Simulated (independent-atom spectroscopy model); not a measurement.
X-ray reflectivity of Al₂O₃ / Si

Calculated: specular X-ray reflectivity by Parratt recursion with Névot-Croce roughness and Henke factors; no beam divergence or background; θ is the grazing angle of incidence, not 2θ. Photon energy 8047.8 eV; layers from the top.

| layer | density (g/cm³) | thickness (nm) | roughness of its top (nm) |
| --- | --- | --- | --- |
| Al₂O₃ | 3.78 | 4.24 | 0.3 |
| Si | 2.33 | substrate | 0.77 |

| θ (°) | log₁₀ R |
| --- | --- |
| 0.1 | -0.01 |
| 0.15 | -0.01 |
| 0.2 | -0.02 |
| 0.25 | -0.57 |
| 0.3 | -0.95 |
| 0.35 | -1.22 |
| 0.4 | -1.44 |
| 0.45 | -1.64 |
| 0.5 | -1.82 |
| 0.55 | -2.01 |
| 0.6 | -2.19 |
| 0.65 | -2.37 |
| 0.7 | -2.56 |
| 0.75 | -2.75 |
| 0.8 | -2.94 |
| 0.85 | -3.13 |
| 0.9 | -3.32 |
| 0.95 | -3.50 |
| 1 | -3.65 |
| 1.05 | -3.76 |
| 1.1 | -3.84 |
| 1.15 | -3.89 |
| 1.2 | -3.93 |
| 1.25 | -3.96 |
| 1.3 | -3.99 |
| 1.35 | -4.03 |
| 1.4 | -4.07 |
| 1.45 | -4.12 |
| 1.5 | -4.18 |
| 1.55 | -4.25 |
| 1.6 | -4.33 |
| 1.65 | -4.40 |
| 1.7 | -4.49 |
| 1.75 | -4.57 |
| 1.8 | -4.66 |
| 1.85 | -4.74 |
| 1.9 | -4.81 |
| 1.95 | -4.89 |
| 2 | -4.95 |
| 2.05 | -5.02 |
| 2.1 | -5.07 |
| 2.15 | -5.12 |
| 2.2 | -5.17 |
| 2.25 | -5.22 |
| 2.3 | -5.27 |
| 2.35 | -5.32 |
| 2.4 | -5.37 |
| 2.45 | -5.42 |
| 2.5 | -5.48 |
| 2.55 | -5.53 |
| 2.6 | -5.59 |
| 2.65 | -5.64 |
| 2.7 | -5.70 |
| 2.75 | -5.75 |
| 2.8 | -5.81 |
| 2.85 | -5.86 |
| 2.9 | -5.92 |
| 2.95 | -5.97 |
| 3 | -6.02 |
| 3.05 | -6.08 |

The reflectivity stays below one half from 0.25° on. Away from its ends the grid shows no minima deeper than 0.02 in log₁₀ R, and log₁₀ R is -6.1 at 3.05°.
